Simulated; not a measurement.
Problem. Free-standing sheets of ZrN4Si2, MA2Z4 (octahedral core, outer Z over the far inner Z)-type layer and Ge2H, lonsdaleite (111) sheet of 2 bilayers layer are relaxed with the unnamed program at the r²SCAN+D4 level (PAW), and their levels computed with HSE06. Aligned at the vacuum level, what band offsets and what type of junction result?

Solution. ZrN4Si2: VBM -7.16, CBM -5.16 eV; Ge2H: VBM -4.76, CBM -3.54 eV. Valence offset 2.40 eV (Ge2H higher), conduction offset 1.63 eV (ZrN4Si2 lower): type III (broken gap).

Mismatch of the primitive lattice constants: 3.036 against 3.989 Å, 23.9 %.

Natural alignment of Kohn–Sham levels: no interface dipole, strain or quasiparticle shift.

All cells were relaxed under the symmetry of their starts (and spin orders); stability against distortions was not tested throughout. Rows with no word on spin ran without spin polarisation. Scalar-relativistic: spin–orbit coupling is off unless named, which matters more the heavier the elements. Constructed layers (a layer type filled with these elements): ZrN4Si2, MA2Z4 (octahedral core, outer Z over the far inner Z)-type layer; Ge2H, lonsdaleite (111) sheet of 2 bilayers layer.

Potentials: the later of the program's two PAW sets.
